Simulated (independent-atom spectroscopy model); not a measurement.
## Ion backscattering of Na₂VP₂O₈

Material: Na₂VP₂O₈, density 2.719 g/cm³ (from a DFT-relaxed cell). Simulated ion backscattering from a thin film (Rutherford cross sections with L'Ecuyer screening, mean atomic weights, no energy loss or resonances); ideal resolution, and atoms about as light as the ion give no peak.

Input settings:

```yaml
task: "rbs"
elements: ["Na", "V", "P", "O"]
counts: [2, 1, 2, 8]
density: 2.719   # g/cm^3
ion: "He"
ion_energy: 2.3   # MeV
scattering_angle: 150   # deg
```

Conditions: 2.3 MeV ⁴He ions, scattering angle 150°.

```tsv
energy (keV)	assignment	relative intensity	kinematic factor	cross section (b/sr)
885	O	87.6	0.3848	0.0643
1193	Na	43.9	0.5185	0.129
1416	P	83.6	0.6156	0.246
1714	V	100.0	0.7454	0.587
```
